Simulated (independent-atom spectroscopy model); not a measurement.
Simulated: specular X-ray reflectivity by Parratt recursion with Névot-Croce roughness and Henke factors; no beam divergence or background; θ is the grazing angle of incidence, not 2θ. Photon energy 6930.3 eV (λ = 1.7890 Å).

Question: A film of Sc lies on SrTiO₃ (density 5.12 g/cm³, roughness 0.99 nm). What thickness, density and surface roughness give this curve?

```csv
θ (°),log₁₀ R
0.09,-0.03
0.13,-0.05
0.17,-0.07
0.21,-0.10
0.25,-0.16
0.29,-0.46
0.33,-0.67
0.37,-0.85
0.41,-2.54
0.45,-1.49
0.49,-1.65
0.53,-2.42
0.57,-3.01
0.61,-2.29
0.65,-2.32
0.69,-2.81
0.73,-3.90
0.77,-3.06
0.81,-2.86
0.85,-3.08
0.89,-3.82
0.93,-3.99
0.97,-3.46
1.01,-3.44
1.05,-3.81
1.09,-4.63
1.13,-4.22
1.17,-3.92
1.21,-4.02
1.25,-4.50
1.29,-5.06
1.33,-4.56
1.37,-4.41
1.41,-4.60
1.45,-5.14
1.49,-5.35
1.53,-4.97
1.57,-4.92
1.61,-5.19
1.65,-5.71
```

Answer: The curve was made with thickness 26.5 nm, density 2.89 g/cm³ and roughness 0.8 nm. In a fit the fringe spacing fixes the thickness, the fringe contrast the density (the film is lighter than the substrate, whose critical angle can dominate), and the decay at high angle the roughness. Three successive clear minima on this grid, from 1.09° to 1.49°, give λ/(2Δsin θ) ≈ 26 nm without a refraction correction.
